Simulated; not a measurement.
TiS$_{2}$:
Space group P-3m1 (No. 164); a = 3.3149 Å, b = 3.3149 Å, c = 5.4422 Å, α = 90.00°, β = 90.00°, γ = 120.00°

```csv
atom,site,symmetry,x,y,z
Ti,1a,-3m.,0.0000,0.0000,0.0000
S,2d,3m.,0.3333,0.6667,0.2611
```

Relaxed at zero pressure with plane-wave PAW LDA.

Question: The volume is raised by 6 % and shape and atoms relax at that volume. What pressure results, and how do the axes share the change?

Answer: -1.9 GPa; a 0.9 %, b 0.9 %, c 4.1 %; the energy rises by 7 meV/atom.

Question: Give the new structure.

Answer: 
Space group P-3m1 (No. 164); a = 3.344 Å, b = 3.344 Å, c = 5.668 Å, α = 90.00°, β = 90.00°, γ = 120.00°

```csv
atom,site,symmetry,x,y,z
Ti,1a,-3m.,0.0000,0.0000,0.0000
S,2d,3m.,0.3333,0.6667,0.2496
```

The phase is kept; no other phase was compared at this pressure.

Symmetry was held in the LDA relaxation; phonons on a q-mesh show no instability. The run is not spin-polarised. A crystal of weakly bound layers computed without a dispersion correction: the cell and the soft elastic constants depend strongly on that.

Potentials: the later of the program's two PAW sets.
